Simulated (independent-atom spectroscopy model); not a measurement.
Simulated: specular X-ray reflectivity by Parratt recursion with Névot-Croce roughness and Henke factors; no beam divergence or background; θ is the grazing angle of incidence, not 2θ. Photon energy 10000 eV (λ = 1.2398 Å).

Question: A film of Hf lies on Al₂O₃ (density 3.95 g/cm³, roughness 0.56 nm). What thickness, density and surface roughness give this curve?

(θ (°), log₁₀ R): (0.070, -0.03), (0.090, -0.04), (0.110, -0.05), (0.130, -0.05), (0.150, -0.06), (0.170, -0.08), (0.190, -0.09), (0.210, -0.10), (0.230, -0.12), (0.250, -0.14), (0.270, -0.16), (0.290, -0.20), (0.310, -0.25), (0.330, -0.34), (0.350, -0.50), (0.370, -0.69), (0.390, -0.87), (0.410, -1.09), (0.430, -1.15), (0.450, -1.25), (0.470, -1.50), (0.490, -1.58), (0.510, -1.52), (0.530, -1.64), (0.550, -1.91), (0.570, -1.97), (0.590, -1.86), (0.610, -1.89), (0.630, -2.12), (0.650, -2.34), (0.670, -2.22), (0.690, -2.12), (0.710, -2.23), (0.730, -2.50), (0.750, -2.62), (0.770, -2.45), (0.790, -2.38), (0.810, -2.51), (0.830, -2.78), (0.850, -2.86)

Answer: The curve was made with thickness 32.5 nm, density 12.46 g/cm³ and roughness 0.11 nm. In a fit the fringe spacing fixes the thickness, the fringe contrast, and the critical angle where the film's is the higher one, the density, and the decay at high angle the roughness.
